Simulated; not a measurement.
With plane-wave PAW r²SCAN, CoNiN₂ in the trigonal phase (R-3m; Co on 3b, Ni on 3a, N on 6c) relaxes to a = 2.709 Å, c = 17.126 Å. Co has 6 nearest neighbours from 1.90 Å (octahedral); Ni has 2 nearest neighbours from 1.78 Å (linear). Against the elements it lies at 0.43 eV/atom, with no fitted shifts.

Electronic character: metallic (no gap). The magnetic state found is ferromagnetic. The net moment is 0.21 μB per atom.

The start of the workflow was typed in or built on a structure type; neither database checked (COD, Materials Project) lists it. Whether it is the stable phase at ambient conditions was not checked. The cell was relaxed with r²SCAN under the symmetry of its start; whether a distortion lowers the energy is not shown. Magnetic state: ferromagnetic, the only order run, not a proven ground state. Its formation energy is positive at this level, so the cell may be metastable or incomplete. Other orbital occupations within this spin state were not tried. No Hubbard U is applied. For itinerant 3d metals, meta-GGAs of the SCAN family and hybrids are commonly reported to give too large moments. The references are the lowest solids computed at this level, not always the standard phases (solids in place of the gases).

Potentials: the earlier of the program's two PAW sets. The files were generated under PBE; for other functionals the program regenerates the frozen cores, and for LDA and PBEsol the local potential too.
